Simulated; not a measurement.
hypothetical YSi (rock salt)

```xyz
4
Lattice="0.0000 5.7433 5.7433 2.8717 2.8717 5.7433 2.8717 2.8717 0.0000" Properties=species:S:1:pos:R:3 pbc="T T T"
Si     0.0000     0.0000     0.0000
Si     2.8717     5.7433     8.6150
Y      2.8717     8.6150     8.6150
Y      2.8717     5.7433     5.7433
```

The atoms are displaced by Q × the pattern below (from a DFPT mode at X = (0.5, 0.5, 0.0), largest move 1; Q in Å), at fixed cell. (q is in reciprocal vectors of the primitive cell; the cell shown is doubled to hold the pattern.)

```json
[
 {"atom": "Si1", "x": "0.000", "y": "0.000", "z": "1.000"},
 {"atom": "Si2", "x": "0.000", "y": "0.000", "z": "-1.000"},
 {"atom": "Y3", "x": "0.000", "y": "0.000", "z": "0.978"},
 {"atom": "Y4", "x": "0.000", "y": "0.000", "z": "-0.978"}
]
```

Method: PBEsol (plane waves to 420 eV, PAW, scalar-relativistic). k mesh 14×14×14 (Γ-centred), Fermi-Dirac smearing 0.05 eV. The energy includes the smearing's −TS. With partly filled bands, energies and forces of such displacements shift with the k mesh and the smearing. YSi is run without spin polarisation. YSi was placed on the rocksalt prototype; in this space group it isn't among the measured cells at hand, so it is a hypothetical phase, unless it forms under other conditions. YSi was relaxed with its symmetry unable to fall. ΔE is measured from the undisplaced structure. The last digit holds for this mesh only.

```
Q (Å)    ΔE (meV/cell)
-------  -------------
-0.2800          323.3
-0.2333          231.9
-0.1867          152.5
-0.1400       withheld
-0.0933           39.5
-0.0467           10.0
0.0000             0.0
0.0467            10.0
0.0933            39.5
0.1400        withheld
0.1867           152.5
0.2333           231.9
0.2800           323.3
```

Problem. Fit an even polynomial form (powers 2, 4) to the given rows and predict ΔE at Q = 0.1400.

Solution. Least squares on the 11 given rows: ΔE = (4576)·Q² + (-5774)·Q⁴, in meV/cell with Q in Å; root-mean-square residual 0.06 meV/cell. At 0.1400 the fit gives 87.5 meV/cell; the calculation gives 87.6 meV/cell, so the interpolation is off by -0.1 (-0.1 %). The quadratic term alone would give 89.7 meV/cell.

(For displaced atoms, the force is minus the slope of the energy, and its curvature is a force constant, which sets phonon frequencies.)
